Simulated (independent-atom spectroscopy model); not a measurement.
## X-ray fluorescence of MgVFeP₄O₁₄

Material: MgVFeP₄O₁₄, density 2.881 g/cm³ (from a DFT-relaxed cell). Simulated primary fluorescence of a thick homogeneous sample (Sherman equation, xraylib cascade cross sections); no secondary enhancement or detector response. Only a fixed set of main lines is modelled (Kα, Kβ; from Sc Lℓ, Lη, Lα, Lβ1-4,6,15, Lγ1-3; from Gd Mα and Mβ, which are rough), and Siegbahn partners within 80 eV are merged at their weighted mean. Lines under 1 keV or 0.3 % are left out.

Conditions: 40 keV photons, incidence 45°, take-off 45° from the surface.

| energy (keV) | assignment | relative intensity | depth (μm) |
| --- | --- | --- | --- |
| 2.010 | P Kα1,2 | 1.0 | 3.1 |
| 4.950 | V Kα1,2 | 33.7 | 18 |
| 5.427 | V Kβ1,3 | 5.7 | 23 |
| 6.400 | Fe Kα1,2 | 100.0 | 24 |
| 7.058 | Fe Kβ1,3 | 17.5 | 31 |

The depth is the 1/e sampling depth of each line in this geometry.

No peak is listed for Mg, O: its lines are not excited, lie outside the range or fall under the cut.
